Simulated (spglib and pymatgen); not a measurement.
## GdS in Fm-3m

Space group Fm-3m (No. 225); a = b = c = 5.5912 Å, α = β = γ = 90.00°

```tsv
atom	site	symmetry	x	y	z
Gd	4a	m-3m	0.0000	0.0000	0.0000
S	4b	m-3m	0.5000	0.5000	0.5000
```

The cell is strained by -2 % along [110]; perpendicular directions and fractional coordinates are kept.

### Question
What space group results, and how do the sites split?

### Answer
Orthorhombic, point group mmm (order 8, from 48), Pearson symbol oI4. Sites in one of the equivalent settings:

Space group Immm (No. 71); a = 3.8745 Å, b = 3.9536 Å, c = 5.5912 Å, α = β = γ = 90.00°

| atom | site | symmetry | x | y | z |
|---|---|---|---|---|---|
| Gd | 2a | mmm | 0.0000 | 0.0000 | 0.0000 |
| S | 2c | mmm | 0.0000 | 0.0000 | 0.5000 |

The structure is the DFT-relaxed one (GGA, GGA+U or r2SCAN) of Materials Project entry mp-510402. By spglib and pymatgen, symprec 0.01 Å.
